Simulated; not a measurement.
Relaxed KNbO3 (cubic perovskite):

```xyz
5
Lattice="3.9962 0.0000 0.0000 0.0000 3.9962 0.0000 0.0000 0.0000 3.9962" Properties=species:S:1:pos:R:3 pbc="T T T"
K      0.0000     0.0000     0.0000
Nb     1.9981     1.9981     1.9981
O      0.0000     1.9981     1.9981
O      1.9981     1.9981     0.0000
O      1.9981     0.0000     1.9981
```

Level of theory: r2SCAN (plane waves to 500 eV, PAW, scalar-relativistic). k mesh 7×7×7 (Γ-centred), Fermi-Dirac smearing 0.05 eV. KNbO3 is run without spin polarisation. KNbO3 was relaxed with its symmetry unable to fall. This is a high-temperature form of KNbO3.

One atom of the cell was then moved (with its periodic images), all else fixed, and the forces (eV/Å) came out as:

| atom | Fx | Fy | Fz |
|---|---|---|---|
| K1 | -0.146 | 0.000 | 0.000 |
| Nb2 | 0.008 | 0.000 | 0.000 |
| O3 | -1.286 | 0.000 | 0.000 |
| O4 | 0.167 | 0.000 | 0.000 |
| O5 | 1.257 | 0.000 | 0.000 |

Problem. Which atom was moved, and by which vector (Å)?

Solution. O5, by (-0.24, 0.00, 0.00), 0.24 Å in all.

(For displaced atoms, the force is minus the slope of the energy, and its curvature is a force constant, which sets phonon frequencies.)
